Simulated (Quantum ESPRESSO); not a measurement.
Al2HgS4: field gradients at the nuclei

```
CELL_PARAMETERS angstrom
      0.00000     5.15868     5.15868
      5.15868     0.00000     5.15868
      5.15868     5.15868     0.00000
ATOMIC_POSITIONS crystal
  Al 0.12500 0.62500 0.62500
  Al 0.62500 0.62500 0.12500
  Al 0.62500 0.12500 0.62500
  Al 0.62500 0.62500 0.62500
  Hg 0.25000 0.25000 0.25000
  Hg 0.00000 0.00000 0.00000
  S  0.82952 0.39016 0.39016
  S  0.85984 0.85984 0.42048
  S  0.39016 0.82952 0.39016
  S  0.85984 0.85984 0.85984
  S  0.39016 0.39016 0.39016
  S  0.85984 0.42048 0.85984
  S  0.39016 0.39016 0.82952
  S  0.42048 0.85984 0.85984
```
Geometry: a computed entry of the Materials Project; it was not checked against measured cells. It is Al2HgS4 in Fd-3m; whether this form has been observed was not checked. Stability against distortions was not tested.

Computed: field gradients by a PBE PAW density (pw.x of a modified build of Quantum ESPRESSO, JTH datasets) with the all-electron reconstruction of Petrilli and co-workers, 20 Ha, k-mesh 4×4×4 through Γ.

| site | site symmetry | Vzz (a.u.) | η_Q | ∣C_Q∣ (MHz) |
|---|---|---|---|---|
| Al (atoms 1, 2, 3, 4) | -3m | -0.058 | 0.00 | 1.98 (²⁷Al) |
| Hg (atoms 5, 6) | -43m | 0 | – | 0 (²⁰¹Hg) |
| S (atoms 7, 8, 9, 10, 11, 12, …) | 3m | 0.365 | 0.00 | 5.82 (³³S) |

Quadrupole moments taken as inputs (sizes, barn, from the tables of PySCF and pymatgen): ²⁷Al 0.1466, ²⁰¹Hg 0.387, ³³S 0.0678.

Convention: |Vzz| is the largest principal value, η_Q = (Vxx − Vyy)/Vzz, |C_Q| = |eQVzz/h|. Cores are frozen. Against all-electron runs on small test molecules, this scheme's |Vzz| missed by −7 % on Al, −3 % on S. The structure is static (0 K, no zero-point motion).
